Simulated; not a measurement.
A structure of CdTe relaxed with PBEsol (plane waves to 420 eV, PAW, scalar-relativistic); single points at other levels follow on the same geometry (PAW; HSE06 at 420 eV on a 6×6×4 k-mesh; no spin-orbit coupling). Space group P6₃mc (No. 186).

CdTe is modelled in the hexagonal space group P6₃mc (No. 186), the wurtzite structure, Pearson symbol hP4. Lattice parameters: a = b = 4.5824 Å, c = 7.5153 Å, α = β = 90.00°, γ = 120.00°. Cd on 2b has 4 Te at 2.809–2.814 Å (tetrahedral). Te on 2b is surrounded by 4 Cd at 2.809–2.814 Å (tetrahedral). (Neighbours: up to the widest gap in distance over summed covalent radii, below 1.35, at either atom; cation-cation and far metal-metal contacts left out.)

```
level   gap (eV)    kind  conduction minimum
------  --------  ------  ------------------
PBEsol      0.69  direct                   Γ
HSE06          …       –                   …
```

Problem. Fill in the missing entries.

Solution. 
- HSE06, gap (eV): 1.66
- HSE06, conduction minimum: Γ

No spin polarisation in the result.

It was reached from a disturbed copy of a Pm-3m (No. 221) cell (CsCl type), against which it lies -0.46 eV/atom.

The first start was generated by placing the elements on the sites of a structure type. Materials Project lists a structure of CdTe in the same space group, P6₃mc (No. 186); the sites were not compared with it, nor with measured phases. Known forms of CdTe include space group No. 216.
